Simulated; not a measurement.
Consider the following.

In2O3:
```cif
data_In2O3
_chemical_formula_sum 'In2 O3'
_space_group_name_H-M_alt 'P 1'
_space_group_IT_number 1
_cell_length_a 3.41782
_cell_length_b 3.41782
_cell_length_c 6.05424
_cell_angle_alpha 90.000
_cell_angle_beta 90.000
_cell_angle_gamma 120.000
loop_
_space_group_symop_operation_xyz
  'x, y, z'
loop_
_atom_site_label
_atom_site_type_symbol
_atom_site_fract_x
_atom_site_fract_y
_atom_site_fract_z
_atom_site_occupancy
In1 In 0.66667 0.33333 0.76230 1
In2 In 0.33333 0.66667 0.23770 1
O1 O 0.66667 0.33333 0.34633 1
O2 O 0.33333 0.66667 0.65367 1
O3 O 0.00000 0.00000 0.00000 1
```

This is the r²SCAN+D4-relaxed structure.

Q: All from DFT-r²SCAN+D4 with PAW potentials, unless another level is named. Estimate the Bader charges.

A: In +1.94, O -1.34 to -1.27 e.

Space group P-3m1 (La2O3 or Ni2Al3 type). The start of the workflow was typed in or built on a structure type; neither database checked (COD, Materials Project) lists it. It is not the phase usual at ambient conditions (space group No. 206). The cell was relaxed with r²SCAN+D4 under the symmetry of its start. At this level the phase is mechanically unstable. The volume moved by -25 % from the start of the relaxation.

Potentials: the earlier of the program's two PAW sets. The files were generated under PBE; for other functionals the program regenerates the frozen cores, and for LDA and PBEsol the local potential too.
